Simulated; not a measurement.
The elements of this relaxed trial crystal are hidden behind letters.

```
lattice vectors (Å)
   3.0802    0.0000    0.0000
  -1.5401    2.6675    0.0000
   0.0000    0.0000    5.8821
fractional positions
X 0.0000 0.0000 0.7474
X 0.0000 0.0000 0.2526
Z 0.6667 0.3333 0.5000
```

Theory: DFT PBE, scalar-relativistic, plane waves, PAW. Settings of the last relaxation (3-atom cell): 420 eV, 18×18×8 k points, Gaussian smearing of 0.10 eV, no spin polarisation.

* Space group: P-6m2 (No. 187)
* Conventional cell: a = 3.080 Å, c = 5.882 Å
* Volume per atom: 16.11 Å³
* Density: 12.75 g/cm³
* Energy over the elements: −0.60 eV/atom
* Gap on the 18×18×8 mesh of the 3-atom cell: 0 eV (a metal)

Energies are uncorrected and count from the elements' standard states at the same level.

Problem. X is a d-block element of period 6 and Z is a p-block element of period 2. Which elements are they?

Solution. X = Hf, Z = N, so the formula is Hf2N. Density times volume gives a mean mass of 12.75 × 16.11/1.6605 = 123.7 u per atom, and this set has 123.7 u. Among the elements that the hints allow, noble gases aside, only these give it. Around Hf lie 3 N at 2.30 Å and 8 Hf at 2.91–3.08 Å; N has 6 Hf at 2.30 Å.

Spin–orbit coupling, which can matter for Hf, is left out. The cell is a metal run without spin; a magnetic state may lie lower. A structure relaxed within its symmetry needn't be a true minimum.

Wall-clock times with 3 atoms in the input, where recorded: PBE single point, 6.1 s; PBE cell relaxation (3 runs), 13 s to 2.5 min each. They ran on one thread of Arm Neoverse V2. Launch command: `dft run input.yaml --threads 1 --pin off --max-ram 2048MiB --backend cpu --events-out ev --progress --plain --runs-dir out`. This isn't a like-for-like benchmark. The hosts were shared with other jobs. The program was a development build.
